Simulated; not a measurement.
The relaxed structure here is a generated cell of NbP: the first start was made by a random draw of sites in a space group, and the end was not matched to a known phase here, so it may be hypothetical.

A relaxed structure of NbP. The numbers are results of PBE (plane waves to 420 eV, PAW, scalar-relativistic), not measurements.

```cif
data_Nb2P2
_chemical_formula_sum 'Nb2 P2'
_space_group_name_H-M_alt 'P 1'
_space_group_IT_number 1
_cell_length_a 4.81526
_cell_length_b 4.81526
_cell_length_c 4.81526
_cell_angle_alpha 139.517
_cell_angle_beta 115.743
_cell_angle_gamma 78.759
loop_
_space_group_symop_operation_xyz
  'x, y, z'
loop_
_atom_site_label
_atom_site_type_symbol
_atom_site_fract_x
_atom_site_fract_y
_atom_site_fract_z
_atom_site_occupancy
Nb1 Nb 0.69944 0.69944 0.00000 1
Nb2 Nb 0.30056 0.30056 0.00000 1
P1 P 0.24075 0.00000 0.24075 1
P2 P 0.75925 0.00000 0.75925 1
```

**Question.** Find the space group and the Wyckoff positions (tolerance 0.01 Å).

**Answer.** Space group Immm (No. 71); a = 3.332 Å, b = 5.122 Å, c = 7.444 Å, α = β = γ = 90.00°

```csv
atom,site,symmetry,x,y,z
Nb,4i,mm2,0.0000,0.0000,0.3006
P,4g,m2m,0.0000,0.2407,0.0000
```

**Question.** Give the shortest distances between elements (the closest pairs, up to four, under 3.6 Å).

**Answer.** P–P 2.47 Å; Nb–P 2.55 Å; Nb–Nb 2.97 Å.

```yaml
volume_per_atom: 15.88 Å³
band_gap: no gap (metallic)
Density of states at the Fermi level: about 0.61 states/eV/atom (0.05 eV Fermi–Dirac broadening, 17×17×17 k-mesh)
```

No spin polarisation in the result.

It was reached from a disturbed copy of a Pmmm (No. 47) cell, against which it lies -0.87 eV/atom.
